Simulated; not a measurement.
BeF₂:
```
BeF2
1.0
    4.75437     0.00000     0.00000
   -2.37719     4.11741     0.00000
    0.00000     0.00000     5.20371
Be F
3 6
Cartesian
  2.23288   0.00000   1.73457
 -1.11644   1.93373   3.46914
  1.26075   2.18368   0.00000
  1.33539   1.10430   1.11638
  3.13032   0.60433   2.85094
  2.66584   2.40877   4.58551
  0.28866   1.70864   4.08733
 -1.04179   3.01310   2.35276
  0.75313   3.51307   0.61819
```

Relaxed with PBEsol. Special points in fractions of this cell's reciprocal vectors: Γ (0.000, 0.000, 0.000); M (0.500, 0.000, 0.000); K (0.333, 0.333, 0.000); A (0.000, 0.000, 0.500); L (0.500, 0.000, 0.500); H (0.333, 0.333, 0.500).

### Question
List the band energies nearest the valence-band maximum at these points for PBEsol (plane waves, PAW).

### Answer
In eV from the valence-band maximum; about four levels below and three above (degenerate sets whole), none deeper than 8.9 eV; points with the same levels are listed once.

| k | below | above |
|---|---|---|
| Γ | -0.58 -0.58 -0.38 -0.16 -0.16 | 8.38 12.94 12.94 |
| M | -0.50 -0.40 -0.16 -0.02 | 10.84 11.02 13.33 |
| K | -0.63 -0.63 -0.23 -0.23 0.00 | 11.50 11.50 11.59 |
| A | -0.66 -0.15 -0.15 -0.08 | 10.14 10.14 13.55 |
| L | -0.48 -0.47 -0.30 -0.07 | 11.97 12.09 12.18 |
| H | -0.51 -0.51 -0.38 -0.31 -0.31 | 12.37 12.37 12.47 |

Space group P3_121. The workflow started from a Materials Project entry (that database holds measured and hypothetical structures alike); the Crystallography Open Database files this formula in space group No. 152, but the cells were not matched. Its standing as an ambient phase is unchecked. Symmetry was held in the PBEsol relaxation; whether a distortion lowers the energy is not shown.

Potentials: the later of the program's two PAW sets.
